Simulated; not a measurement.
Starting cell, hypothetical Ag (diamond):

```
CELL_PARAMETERS angstrom
      0.00000     6.21783     6.21783
      3.10891     3.10891     6.21783
      3.10891     3.10891     0.00000
ATOMIC_POSITIONS crystal
  Ag 0.00000 0.75000 0.75000
  Ag 0.50000 0.75000 0.75000
  Ag 0.00000 0.50000 0.50000
  Ag 0.50000 0.50000 0.50000
```

Two modes at X = (0.5, 0.5, 0.0) (DFPT: 45i cm⁻¹ and 45i cm⁻¹) are frozen in together at fixed cell: atom i moves by Q₁·u₁ + Q₂·u₂. The undisplaced cell, held in its symmetry, isn't the lowest point of the map. (q is in reciprocal vectors of the primitive cell; the cell shown is doubled to hold the pattern.)

```
atom                       u₁                      u₂
----  -----------------------  ----------------------
Ag1     (0.581, 0.814, 0.000)  (-0.814, 0.581, 0.000)
Ag2   (-0.581, -0.814, 0.000)  (0.814, -0.581, 0.000)
Ag3     (0.814, 0.581, 0.000)  (0.581, -0.814, 0.000)
Ag4   (-0.814, -0.581, 0.000)  (-0.581, 0.814, 0.000)
```

All values below come from PBE (plane waves to 420 eV, PAW, scalar-relativistic). k mesh 11×11×11 (Γ-centred), Fermi-Dirac smearing 0.05 eV. The energy includes the smearing's −TS. With partly filled bands, energies and forces of such displacements shift with the k mesh and the smearing. Ag was placed on the diamond prototype; in this space group it isn't among the measured cells at hand, so it is a hypothetical phase, unless it forms under other conditions; the measured ambient cells at hand have space group No. 225. Ag was relaxed with its symmetry unable to fall. The last digit holds for this mesh only.

Changes of ΔE (meV/cell) from the point Q₁ = 0.000 Å, Q₂ = 0.000 Å when one coordinate moves alone (two changes are said to add if the coupling is within 5 % of the smaller one, nearly so within 20 %):

| point | change |
|---|---|
| Q₁ = 0.000 Å, Q₂ = -0.594 Å | -242.7 |
| Q₁ = 0.000 Å, Q₂ = -0.396 Å | -172.0 |
| Q₁ = 0.000 Å, Q₂ = -0.198 Å | -57.6 |
| Q₁ = -0.594 Å, Q₂ = 0.000 Å | -242.7 |
| Q₁ = -0.396 Å, Q₂ = 0.000 Å | -172.0 |
| Q₁ = -0.198 Å, Q₂ = 0.000 Å | -57.6 |
| Q₁ = 0.198 Å, Q₂ = 0.000 Å | -57.6 |
| Q₁ = 0.396 Å, Q₂ = 0.000 Å | -172.0 |
| Q₁ = 0.594 Å, Q₂ = 0.000 Å | -242.7 |
| Q₁ = 0.000 Å, Q₂ = 0.198 Å | -57.6 |
| Q₁ = 0.000 Å, Q₂ = 0.396 Å | -172.0 |
| Q₁ = 0.000 Å, Q₂ = 0.594 Å | -242.7 |

### Question
Do the two effects add at Q₁ = -0.396 Å, Q₂ = 0.594 Å? Give the computed change.

### Answer
The sum of the single changes is -172.0 + (-242.7) = -414.7; the calculation gives -422.3, so they add (within 5 % of the smaller single change).

### Question
What is the change at Q₁ = 0.198 Å, Q₂ = 0.594 Å, where both move, and how far is it from the sum?

### Answer
The sum of the single changes is -57.6 + (-242.7) = -300.3; the calculation gives -245.0, so the coupling contributes 55.3 (over 20 % of the smaller single change, not additive).

(A displaced cell: forces are minus the slopes of the energy, force constants its curvatures, and phonons follow from these.)
